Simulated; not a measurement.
CoBr2:
```cif
data_Br2Co
_chemical_formula_sum 'Co1 Br2'
_space_group_name_H-M_alt 'P-3m1'
_space_group_IT_number 164
_space_group_name_Hall '-P 3 2"'
_cell_length_a 3.75016
_cell_length_b 3.75016
_cell_length_c 7.10244
_cell_angle_alpha 90.000
_cell_angle_beta 90.000
_cell_angle_gamma 120.000
loop_
_atom_site_label
_atom_site_type_symbol
_atom_site_symmetry_multiplicity
_atom_site_Wyckoff_symbol
_atom_site_fract_x
_atom_site_fract_y
_atom_site_fract_z
_atom_site_occupancy
Co1 Co 1 a 0.00000 0.00000 0.00000 1
Br1 Br 2 d 0.33333 0.66667 0.20042 1
```
The run is spin-polarised.

Relaxed at zero pressure with plane-wave PAW PBE.

Q: The volume is raised by 6 % and shape and atoms relax at that volume. What pressure results, and how do the axes share the change?

A: -0.1 GPa; a 0.1 %, b 0.1 %, c 5.7 %; the energy rises by 0 meV/atom.

Q: The gap sampled on the k-mesh is 0.39 eV before. And after?

A: 0.40 eV.

Q: Give the new structure.

A: 
Space group P-3m1 (No. 164); a = b = 3.7556 Å, c = 7.5069 Å, α = β = 90.00°, γ = 120.00°

```json
[
 {"atom": "Co", "site": "1a", "symmetry": "-3m.", "x": "0.0000", "y": "0.0000", "z": "0.0000"},
 {"atom": "Br", "site": "2d", "symmetry": "3m.", "x": "0.3333", "y": "0.6667", "z": "0.1894"}
]
```

The phase is kept; no other phase was compared at this pressure.

The workflow started from an entry of the Crystallography Open Database (COD). Whether it is the stable phase at ambient conditions was not checked. Symmetry was held in the PBE relaxation; whether a distortion lowers the energy is not shown. Spin order of the final state: ferromagnetic, the first of 5 collinear orders compared on coarse meshes. It isn't the lowest: ferromagnetic layers stacked antiferromagnetically came out lower by less than 1 meV/atom, which was counted as a tie. The volume lies over 15 % above that of the usual cell of this phase: another minimum, or an error of the functional. No Hubbard U is applied. A crystal of weakly bound layers computed without a dispersion correction: the cell and the soft elastic constants depend strongly on that. Spin–orbit coupling is left out wherever it is not named.

Potentials: the later of the program's two PAW sets.
